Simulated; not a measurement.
InP:
```yaml
crystal:
  lattice:
    - [3.38724, 0.00000, 0.00000]
    - [0.00000, 3.38724, 0.00000]
    - [0.00000, 0.00000, 3.38724]
  atoms:
    - { symbol: In, position: [0.00000, 0.00000, 0.00000] }
    - { symbol: P, position: [0.50000, 0.50000, 0.50000] }
```

Relaxed with PBEsol. Special points in fractions of this cell's reciprocal vectors: Γ (0.000, 0.000, 0.000); X (0.000, 0.500, 0.000); M (0.500, 0.500, 0.000); R (0.500, 0.500, 0.500).

List the band energies nearest the Fermi level at these points for plane-wave PAW PBEsol.

In eV from the Fermi level; about four levels below and three above (degenerate sets whole), none deeper than 8.9 eV; … stands for higher levels left out; points with the same levels are listed once.

```json
[
 {"k": "Γ", "below": "-1.29 -0.92 -0.92 -0.92", "above": "4.63 4.63 …"},
 {"k": "X", "below": "-7.82", "above": "0.86 0.86 2.79"},
 {"k": "M", "below": "-8.87 -5.13 -5.13 -3.84", "above": "1.26 6.90 6.90"},
 {"k": "R", "below": "-0.49 -0.40 -0.40 -0.40", "above": "…"}
]
```

Space group Pm-3m (CsCl type). The cell is a constructed one: a structure type filled with these elements; neither database checked (COD, Materials Project) lists it. It is not the phase usual at ambient conditions (space group No. 216). The cell was relaxed with PBEsol under the symmetry of its start; its stability against distortions is not shown here. Scalar-relativistic: spin–orbit coupling is off unless named, which matters more the heavier the elements.

Potentials: the earlier of the program's two PAW sets. The files were generated under PBE; for other functionals the program regenerates the frozen cores, and for LDA and PBEsol the local potential too.
